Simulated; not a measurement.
# Is this Na4Cl stable against decomposition?

Method: DFT PBE, scalar-relativistic, plane waves, PAW. All cells share a 420 eV cutoff and Γ-centred k meshes spaced at most about 0.3 Å⁻¹ (about 0.25 or finer for metals, 2π included). No spin polarisation.

Formation energies are uncorrected and refer to the elements' standard structures at the same level (Cl₂ as a molecule).

Temperature and zero-point effects are left out.

The competitors are the elements and 2 reference phases of this chemical system (from databases or known types: Na2Cl, NaCl), relaxed at the same level; other known phases may be missing.

The candidate was reached from: random cell.

Space group Pm-3m (No. 221). a = 5.628 Å, b = 5.628 Å, c = 5.628 Å, α = 90.00°, β = 90.00°, γ = 90.00°
| atom | site | symmetry | x | y | z |
| --- | --- | --- | --- | --- | --- |
| Na | 1b | m-3m | 0.5000 | 0.5000 | 0.5000 |
| Na | 3d | 4/mm.m | 0.5000 | 0.0000 | 0.0000 |
| Cl | 1a | m-3m | 0.0000 | 0.0000 | 0.0000 |

The lowest competing mixture at this composition:

```csv
phase,space group,source,share of atoms,ΔE_f (eV/atom)
Na,-,element,0.6000,-0.0014
NaCl,Fm-3m (No. 225),COD,0.4000,-1.848
```

The lowest database cell of Na (-0.0014) lies slightly below the reference, hence the non-zero entry.

Question: What are the hull's energy here, the candidate's formation energy and its margin?

Answer: The hull lies at -0.740 eV/atom, the weighted sum of the last column. The candidate has -0.591 eV/atom, which is 149 meV/atom above it. The candidate matches no cell in the subsets of the Crystallography Open Database and the Materials Project at hand. It is metastable at best. Checks: no imaginary mode at Γ (other wave vectors untested).
